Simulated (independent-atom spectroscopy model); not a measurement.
## Microprobe k-ratios of K₄Br₂O

Material: K₄Br₂O, density 2.522 g/cm³ (from a cell in the Crystallography Open Database). k-ratios are calculated against notional pure-element standards by Monte Carlo with 8000 tracks; absorption is included, secondary fluorescence is not, and H to Be give no line. Absorption of lines under 1 keV comes from tables that are poor there, so their k-ratios are uncertain by tens of per cent; lines near an edge of the matrix are ill-defined too.

Input settings:

```yaml
task: "epma"
elements: ["K", "Br", "O"]
counts: [4, 2, 1]
density: 2.522   # g/cm^3
beam_energy: 15.0   # keV
take_off_angle: 40   # deg
```

Beam 15 keV at normal incidence, take-off angle 40°.

```csv
line,mass share (%),k-ratio,k / mass fraction,escaping fraction,mean depth (nm)
K Kα,47.1,0.456,0.97,0.88,630
Br Lα,48.1,0.417,0.87,0.72,700
O Kα,4.8,0.00991,0.21,0.11,750
```

Run: 0.78 s of CPU time on 1 thread of Intel(R) Xeon(R) Processor @ 2.60GHz (shared host), peak memory 0.87 GiB. The time includes the standards where they had not yet been cached.
